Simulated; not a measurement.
MnV:
```
CELL_PARAMETERS angstrom
      2.97777     0.00000     0.00000
      0.00000     2.97777     0.00000
      0.00000     0.00000     2.97777
ATOMIC_POSITIONS crystal
  Mn 0.00000 0.00000 0.00000
  V  0.50000 0.50000 0.50000
```
The run is spin-polarised; directions of the spins, atom by atom: ↑ ↓.

Relaxed with r²SCAN. Special points in fractions of this cell's reciprocal vectors: Γ (0.000, 0.000, 0.000); X (0.000, 0.500, 0.000); M (0.500, 0.500, 0.000); R (0.500, 0.500, 0.500).

### Question
List the band energies nearest the Fermi level at these points for plane-wave PAW r²SCAN.

### Answer
In eV from the Fermi level; about four levels below and three above (degenerate sets whole), none deeper than 8.9 eV; points with the same levels are listed once.

| k | below | above |
|---|---|---|
| Γ ↑ | -4.14 -4.14 -1.92 -1.92 -1.92 | 1.70 1.70 3.81 3.81 3.81 |
| X ↑ | -3.14 -2.22 -2.22 -1.59 | 0.25 0.49 1.89 1.89 |
| M ↑ | -4.24 -2.81 -2.81 -0.92 | 0.31 0.97 0.97 |
| R ↑ | -1.02 -1.02 -1.02 -0.88 -0.88 | 4.08 4.08 9.26 |
| Γ ↓ | -3.50 -3.50 -0.36 -0.36 -0.36 | 2.18 2.18 3.01 3.01 3.01 |
| X ↓ | -1.62 -0.59 -0.59 -0.13 | 0.61 0.85 0.85 |
| M ↓ | -4.31 -3.77 -1.85 -1.85 | 0.25 0.25 1.84 |
| R ↓ | -2.74 -2.74 -2.74 -1.25 -1.25 -1.25 | 2.02 2.02 2.92 2.92 |

Space group Pm-3m (CsCl type). The workflow started from an entry of the Crystallography Open Database (COD). Whether it is the stable phase at ambient conditions was not checked. Symmetry was held in the r²SCAN relaxation; its stability against distortions is not shown here. The final state is ferrimagnetic, chosen from 5 collinear starts compared on coarse meshes (ties went to the first, and starts can fall back to one state), not a proven ground state. Other orbital occupations within this spin state were not tried.

Potentials: the later of the program's two PAW sets.
